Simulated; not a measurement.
CdO (rock salt)

Space group Fm-3m (No. 225); a = 4.7061 Å, b = 4.7061 Å, c = 4.7061 Å, α = 90.00°, β = 90.00°, γ = 90.00°

```json
[
 {"atom": "O", "site": "4a", "symmetry": "m-3m", "x": "0.0000", "y": "0.0000", "z": "0.0000"},
 {"atom": "Cd", "site": "4b", "symmetry": "m-3m", "x": "0.5000", "y": "0.5000", "z": "0.5000"}
]
```
(The calculation used a cell of 2 atoms; values per cell refer to that cell.)

Grid over V/V₀ and (c/a)/(c/a)₀, subscript 0 meaning the relaxed cell; the conventional c axis lies along z; no internal relaxation.

Method: r2SCAN (plane waves to 500 eV, PAW, scalar-relativistic). k mesh 12×12×12 (Γ-centred), Fermi-Dirac smearing 0.05 eV. The energy includes the smearing's −TS. CdO was relaxed with its symmetry unable to fall. The zero of ΔE is the relaxed starting cell.

| ΔE (kJ/mol of atoms) | V/V₀ = 0.960 | V/V₀ = 0.973 | V/V₀ = 0.987 | V/V₀ = 1.000 | V/V₀ = 1.013 | V/V₀ = 1.027 | V/V₀ = 1.040 |
|---|---|---|---|---|---|---|---|
| (c/a)/(c/a)₀ = 0.920 | 3.69 | 2.91 | 2.39 | 2.09 | 2.01 | (withheld) | (withheld) |
| (c/a)/(c/a)₀ = 0.947 | (withheld) | 1.48 | 1.06 | 0.88 | 0.90 | 1.12 | 1.52 |
| (c/a)/(c/a)₀ = 0.973 | 1.27 | 0.68 | 0.33 | 0.21 | 0.29 | 0.57 | 1.02 |
| (c/a)/(c/a)₀ = 1.000 | 1.00 | 0.43 | 0.10 | 0.00 | 0.10 | 0.40 | 0.87 |
| (c/a)/(c/a)₀ = 1.027 | 1.25 | 0.66 | 0.32 | 0.19 | 0.28 | 0.55 | 1.01 |
| (c/a)/(c/a)₀ = 1.053 | 1.97 | 1.33 | 0.92 | 0.75 | (withheld) | 1.01 | 1.42 |
| (c/a)/(c/a)₀ = 1.080 | 3.13 | 2.39 | 1.90 | 1.64 | (withheld) | 1.74 | 2.08 |

Problem. Some entries are withheld; supply them.

Solution. 
- (c/a)/(c/a)₀ = 0.920, V/V₀ = 1.027: 2.13
- (c/a)/(c/a)₀ = 0.920, V/V₀ = 1.040: 2.44
- (c/a)/(c/a)₀ = 0.947, V/V₀ = 0.960: 2.14
- (c/a)/(c/a)₀ = 1.053, V/V₀ = 1.013: 0.78
- (c/a)/(c/a)₀ = 1.080, V/V₀ = 1.013: 1.59

(A scan under strain: stresses follow from slopes of the energy per volume, elastic moduli from its curvatures.)
